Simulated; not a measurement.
## Two runs on ThAs

The cell is COD entry 9008741, as deposited and not checked against the literature; nothing was relaxed.

First run: DFT, LDA, PAW with the program's default frozen-core files, scalar-relativistic.

```yaml
crystal:
  lattice:
    - [0.0, 2.986, 2.986]
    - [2.986, 0.0, 2.986]
    - [2.986, 2.986, 0.0]
  atoms:
    - { symbol: Th, position: [0.0, 0.0, 0.0] }
    - { symbol: As, position: [0.5, 0.5, 0.5] }
kpoints:
  mp_grid: { grid: [11, 11, 11] }
  band_path:
    path:
      - [0.0, 0.0, 0.0]
      - [0.5, 0.0, 0.5]
      - [0.625, 0.25, 0.625]
      - [0.375, 0.375, 0.75]
      - [0.0, 0.0, 0.0]
      - [0.5, 0.5, 0.5]
      - [0.5, 0.25, 0.75]
      - [0.5, 0.0, 0.5]
    npoints: 5
scf:
  occupations: { method: fermi_dirac, width: 0.08 }
hamiltonian:
  xc: lda
  pseudopotentials: { kind: paw }
output:
  forces: true
  stress: true
  eigenvalues: true
  efg: { contact_densities: true }
```

Result: converged; pressure -3.17 GPa; 7 SCF iterations.

Spin–orbit coupling is left out, though it moves levels of the heavy atoms by tenths of an eV or more.

A second input differs as follows:

```diff
@@ -8,5 +8,5 @@
     - { symbol: As, position: [0.5, 0.5, 0.5] }
 kpoints:
-  mp_grid: { grid: [11, 11, 11] }
+  mp_grid: { grid: [11, 11, 11], kspacing: 0.3 }
   band_path:
     path:
@@ -22,4 +22,5 @@
 scf:
   occupations: { method: fermi_dirac, width: 0.08 }
+  max_iter: 100
 hamiltonian:
   xc: lda
```

Task: What is wrong with it, and what does the program do?

Result: The run refused before any iteration. The log ends:
```
Error: invalid value for `kpoints.mp_grid.kspacing`: mutually exclusive with `grid` — set one or the other
```
